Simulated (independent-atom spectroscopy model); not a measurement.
Peak areas are calculated for a homogeneous solid (computed cross sections, dipole angular factors, TPP-2M paths, tabulated binding energies of the elements, no chemical shifts). The TPP-2M gap parameter is set to 0, which shortens the paths if the solid is an insulator. At this photon energy non-dipole terms are ignored and TPP-2M is extrapolated. Listed are full shells bound by more than 14 eV, with kinetic energy above 150 eV and area above 1 % of the strongest (a doublet is listed only if both partners pass the cuts on binding and kinetic energy, and then whole if its stronger partner passes 1 %); Auger lines and the 2s levels of N, O and F are left out, and shallow levels are bands in real solids. Conditions: photon energy 9251.7 eV, 45° between source and analyser; density 5.912 g/cm³.

Q: Which composition gives this spectrum?

| binding energy (eV) | relative intensity |
| --- | --- |
| 22.0 | 1.9 |
| 24.1 | 3.2 |
| 30.3 | 2.1 |
| 52.0 | 2.4 |
| 127.7 | 3.6 |
| 133.0 | 2.7 |
| 162.5 | 1.1 |
| 163.6 | 0.56 |
| 182.4 | 13.6 |
| 191.2 | 10.2 |
| 230.9 | 6.3 |
| 257.0 | 8.7 |
| 284.0 | 5.3 |
| 339.7 | 25.6 |
| 360.0 | 5.5 |
| 388.7 | 15.6 |
| 480.5 | 14.5 |
| 1127.5 | 17.0 |
| 1158.6 | 12.5 |
| 1481.0 | 36.1 |
| 1528.0 | 61.9 |
| 1576.0 | 45.7 |
| 1614.0 | 21.3 |
| 1800.0 | 19.5 |
| 1950.0 | 100.0 |
| 2173.0 | 58.2 |
| 2398.0 | 46.8 |
| 2472.0 | 74.4 |
| 6977.0 | 84.2 |
| 7617.0 | 39.4 |
| 8052.0 | 18.4 |

In this model the signal per atom, relative to the largest, is 1.00 for the peak at 6977.0, 0.594 for the peak at 1950.0, 0.221 for the peak at 2472.0.

A. Yb₂EuS₂
B. Yb₂EuS₄
C. Yb₂Eu₃S₅
D. Yb₃Eu₂S₄

A: B. Assignments: 22.0 Eu 5p, 24.1 Yb 5p3/2, 30.3 Yb 5p1/2, 52.0 Yb 5s, 127.7 Eu 4d5/2, 133.0 Eu 4d3/2, 162.5 S 2p3/2, 163.6 S 2p1/2, 182.4 Yb 4d5/2, 191.2 Yb 4d3/2, 230.9 S 2s, 257.0 Eu 4p3/2, 284.0 Eu 4p1/2, 339.7 Yb 4p3/2, 360.0 Eu 4s, 388.7 Yb 4p1/2, 480.5 Yb 4s, 1127.5 Eu 3d5/2, 1158.6 Eu 3d3/2, 1481.0 Eu 3p3/2, 1528.0 Yb 3d5/2, 1576.0 Yb 3d3/2, 1614.0 Eu 3p1/2, 1800.0 Eu 3s, 1950.0 Yb 3p3/2, 2173.0 Yb 3p1/2, 2398.0 Yb 3s, 2472.0 S 1s, 6977.0 Eu 2p3/2, 7617.0 Eu 2p1/2, 8052.0 Eu 2s. Intensity over signal per atom gives Eu 84.2/1.00 ≈ 84, Yb 100.0/0.594 ≈ 170, S 74.4/0.221 ≈ 340, in the ratio 1 : 2 : 4.
